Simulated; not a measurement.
Input:

ZrGeO:
```
CELL_PARAMETERS angstrom
      3.43008     0.00000     0.00000
      0.00000     3.43008     0.00000
      0.00000     0.00000     7.30423
ATOMIC_POSITIONS crystal
  Zr 0.00000 0.50000 0.68570
  Zr 0.50000 0.00000 0.31430
  Ge 0.00000 0.00000 0.00000
  Ge 0.50000 0.50000 0.00000
  O  0.50000 0.00000 0.60778
  O  0.00000 0.50000 0.39222
```

This is the PBE-relaxed structure.

Task: All from PBE in a plane-wave PAW code, unless another level is named. Predict the electronic character.

Result: metallic (no gap).

Task: What about the density of states at the Fermi level?

Result: 0.11 states/eV per atom (mean over ±0.08 eV).

Task: Predict the formation energy from the elements (no fitted shifts).

Result: -1.59 eV/atom.

Space group P4/nmm. The start of the workflow was typed in or built on a structure type; neither database checked (COD, Materials Project) lists it. Whether it is the stable phase at ambient conditions was not checked. Symmetry was held in the PBE relaxation; its stability against distortions is not shown here. The run is not spin-polarised. The references are the lowest solids computed at this level, not always the standard phases (solids in place of the gases). Spin–orbit coupling is left out wherever it is not named.

Potentials: the earlier of the program's two PAW sets.
